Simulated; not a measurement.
Space group Fd-3m, origin choice 1 (No. 227); a = 6.854 Å, b = 6.854 Å, c = 6.854 Å, α = 90.00°, β = 90.00°, γ = 90.00°

```
atom  site  symmetry       x       y       z
----  ----  --------  ------  ------  ------
Mg      8a      -43m  0.0000  0.0000  0.0000
```

### Question
Do the factor-group analysis of the Γ-point phonons.

### Answer
Point group m-3m, 2 atoms in the primitive cell, 6 modes. Γ = T2g + T1u. Acoustic: T1u. IR active: none. Raman active: T2g. Silent: none. (Labels as in phonopy's character tables, standard setting.)

### Question
Which tensor components does the point group allow?

### Answer
- Point group: m-3m
- Centre of inversion: yes
- Chiral (Sohncke) group: no
- Spontaneous polarisation: forbidden
- Dielectric tensor: 1 independent; non-zero ε11, ε22, ε33
- Piezoelectric tensor: all zero
- Elastic tensor: 3 independent; non-zero C11, C12, C13, C22, C23, C33, C44, C55, C66

(Cartesian frame: a along x, b in the xy plane; Voigt indices.)

The structure was relaxed: PBE, not spin-polarised, no dispersion term. The cell is a decorated prototype, which may or may not be a known phase. Analysis: spglib and pymatgen, 0.01 Å.
